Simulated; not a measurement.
AlB₂W₂:
```
AlB2W2
1.0
    3.00156     0.00000     0.00000
   -1.50078     2.59943     0.00000
    0.00000     0.00000     7.43056
W Al B
2 1 2
Direct
  0.33333   0.66667   0.70971
  0.33333   0.66667   0.29029
  0.00000   0.00000   0.00000
  0.00000   0.00000   0.50000
  0.66667   0.33333   0.50000
```

Relaxed with r²SCAN.

**Question.** Map the electron localisation function on the plane through (0.333, 0.667, 0.710) spanned by u = [0, 0, 1] and v = [1, -1, 0] in lattice vectors, from the unnamed program at the r²SCAN level (PAW).

**Answer.** x is the fraction of u, y of v (the angle between them is 90°; rows are the nearest grid lines); atoms in the plane: W at (0.00, 0.00), W at (0.58, 0.00), Al at (0.29, 0.67), B at (0.79, 0.67), B at (0.79, 0.33).
```
| :%@#--+#%%%%#*=-+%@+ .+@%=::::.:#@%: |
|:+%@*--+#%%%%#*=-+%@#--#@%=::::::*@@+:|
|%@@%+--*#%%%%%#+-=#@@%%@@*-:---::=%@%%|
|@@%*--+#%%%%%%#*--=#@@@@#=:-=++=--*%@@|
|--:-=*%%%*==+#%%#+-:---:-=*####%#+-:--|
|::-=*%@%*:. .=#@%#+=-::-=*%%*++#%#+-::|
|==+*%@@#-    .+@@%#*+===*%%*:..=#%#+==|
|++*#%@@#. -+  =%@@%#*+++#%#=   :*%#*++|
|+**#@@@#. +%  =%@@%#*++*#%#-   .*%#*++|
|++*#%@@#:    .+@@@%#*+++#%%+: .-#%#*++|
|++*#%@@%=.   :*@@%#*++=+*%%%*+*#%%#+++|
|=+*##%@%*-..:+#@%%#*++=+*#@@@@@@@%*+==|
|++***###*+=-=+*##***++++*#@@@@@@@%*+++|
|+++****++=--==+****+++++*%%%*+*#%%#*++|
|++++++++=--:--=++++++++*#%%+: .-#%#*++|
|+***+++=--:::-=+++***++*#%#-   .*%%**+|
|++*++++==-::--=++++*+++*#%#=   :*%%**+|
|===+++++=----==+++++===+*%%*:..=#%#+==|
|::--==+++====++++=---::-=*%%*++#%#+-::|
|--::-=+***+++**+=-::---::=*######+-:--|
|@@%*-:=*######*+-:=#@@@@#=:-=++=--+%@@|
|%@@%+--+##%%%#*=--#@@%%@@*-:---::=%@%%|
|:+%@*--+#%%%%#*=-+%@#--#@%=::::::*@@+:|
| :%@#--+#%%%%#*=-+%@+ .+@%=::::.:#@%: |
```
Scale: ten equal steps from -0.002 (start of ' ') to 0.723 (end of '@'), in the order ' .:-=+*#%@', with higher values also drawn as '@' (the ELF reaches 0.786 at the B–B midpoint); x runs from 0.000 to 1.00, y from 0.000 (bottom) to 1.00 (top).

The density is the valence pseudo-density with augmentation charge, so density and ELF within about 1 Å of a nucleus are not all-electron values.

Space group P-6m2. The start of the workflow was typed in or built on a structure type; neither database checked (COD, Materials Project) lists it. Its standing as an ambient phase is unchecked. The r²SCAN relaxation kept the symmetry of its start; whether a distortion lowers the energy is not shown. No spin polarisation was allowed. Scalar-relativistic: spin–orbit coupling is off unless named, which matters more the heavier the elements.

Potentials: the earlier of the program's two PAW sets. The files were generated under PBE; for other functionals the program regenerates the frozen cores, and for LDA and PBEsol the local potential too.
